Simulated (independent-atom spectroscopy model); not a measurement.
**X-ray reflectivity of Si₃N₄ / LiNbO₃ / BaTiO₃ / Si**

Calculated: specular X-ray reflectivity by Parratt recursion with Névot-Croce roughness and Henke factors; no beam divergence or background; θ is the grazing angle of incidence, not 2θ. Photon energy 17479.3 eV; layers from the top.

```tsv
layer	density (g/cm³)	thickness (nm)	roughness of its top (nm)
Si₃N₄	2.76	3.01	0.12
LiNbO₃	4.03	31.7	0.32
BaTiO₃	5.91	8.28	0.46
Si	2.33	substrate	0.36
```

(θ (°), log₁₀ R): (0.060, 0.00), (0.070, 0.00), (0.080, 0.00), (0.090, -0.01), (0.100, -0.01), (0.110, -0.01), (0.120, -0.02), (0.130, -0.13), (0.140, -0.41), (0.150, -0.39), (0.160, -1.33), (0.170, -0.76), (0.180, -0.78), (0.190, -1.39), (0.200, -1.70), (0.210, -1.29), (0.220, -1.43), (0.230, -2.17), (0.240, -2.66), (0.250, -2.05), (0.260, -2.17), (0.270, -2.98), (0.280, -3.21), (0.290, -2.65), (0.300, -2.90), (0.310, -5.49), (0.320, -2.93), (0.330, -2.59), (0.340, -2.74), (0.350, -3.43), (0.360, -3.12), (0.370, -2.67), (0.380, -2.65), (0.390, -3.01), (0.400, -3.62), (0.410, -3.07), (0.420, -2.83), (0.430, -2.96), (0.440, -3.60), (0.450, -4.20)

The reflectivity stays below one half from 0.14° on. Away from its ends the grid shows 7 minima deeper than 0.02 in log₁₀ R, and log₁₀ R is -4.2 at 0.45°.
